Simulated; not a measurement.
GaN (CsCl type, Pm-3m), plane-wave PAW PBEsol, all energies at zero smearing, with the estimated change up to a 700 eV cutoff added, with one set of potentials and settings (totals compare only within such a set). Cell of 2 atoms (1 Ga, 1 N): -4119.657 eV.

```
element            reference phase  E (eV/atom)
-------  -------------------------  -----------
Ga       Cmce, 4 atoms in the cell   -3743.2073
N        Pa-3, 8 atoms in the cell    -378.4910
```

Formation energy per atom, worked out: (-4119.657 − 1×(-3743.2073) − 1×(-378.4910))/2 = 1.021 eV/atom (98 kJ per mol of atoms), at 0 K, without zero-point energy or fitted corrections.

A made-up cell: these elements were put on the sites of a structure type; neither database checked (COD, Materials Project) lists it. It is not the phase usual at ambient conditions (space group No. 186, 216). Symmetry was held in the PBEsol relaxation. At this level the phase is dynamically unstable (imaginary phonons). The references are the lowest solids computed at this level, not always the standard phases (solids in place of the gases).

Potentials: the earlier of the program's two PAW sets. The files were generated under PBE; for other functionals the program regenerates the frozen cores, and for LDA and PBEsol the local potential too.
